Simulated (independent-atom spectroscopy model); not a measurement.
Model calculation of the refractive index n = 1 − δ + i β from Henke atomic scattering factors, independent atoms; the tables cover 30 eV to 30 keV.

The intended calculation: WSe₂, density 9.32 g/cm³, photon energy 524.9 eV.

Q: This was typed. What does the program do?

```yaml
formula: WSe2
density: 9.32   # g/cm3
photon_energy: 5   # eV
```

A: It refuses the input: photon energy outside the tables. The typed 5 eV is below 30 eV. The sound input gives δ = 3.460e-03 and β = 1.813e-03.
